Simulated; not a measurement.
ReB₂:
```xyz
6
Lattice="2.9102 0.0000 0.0000 -1.4551 2.5203 0.0000 0.0000 0.0000 7.4963" Properties=species:S:1:pos:R:3 pbc="T T T"
Re     1.4551     0.8401     5.6223
Re     0.0000     1.6802     1.8741
B      1.4551     0.8401     3.3910
B      0.0000     1.6802     4.1054
B      0.0000     1.6802     7.1392
B      1.4551     0.8401     0.3572
```

Relaxed with PBE.

Problem. Tabulate the valence density and the electron localisation function along the shortest B–B contact (1.83 Å), the unnamed program at the PBE level (PAW).

Solution. 

```
distance from B (Å)  density (e/Å³)   ELF
-------------------  --------------  ----
0.18                           0.40  0.01
0.27                           0.55  0.05
0.37                           0.68  0.17
0.46                           0.76  0.39
0.55                           0.78  0.59
0.64                           0.77  0.72
0.73                           0.74  0.79
0.82                           0.72  0.82
0.91                           0.71  0.83
1.00                           0.72  0.82
1.10                           0.74  0.79
1.19                           0.77  0.72
1.28                           0.78  0.59
1.37                           0.76  0.39
1.46                           0.68  0.17
1.55                           0.55  0.05
1.64                           0.40  0.01
```

The density is the valence pseudo-density with augmentation charge, so density and ELF within about 1 Å of a nucleus are not all-electron values.

Space group P6_3/mmc. The workflow started from a Materials Project entry (that database holds measured and hypothetical structures alike); the Crystallography Open Database files this formula in space group No. 194, but the cells were not matched. Its standing as an ambient phase is unchecked. Symmetry was held in the PBE relaxation; of distortions, only those at the zone centre were tested. No spin polarisation was allowed. Spin–orbit coupling is left out wherever it is not named.

Potentials: the later of the program's two PAW sets.
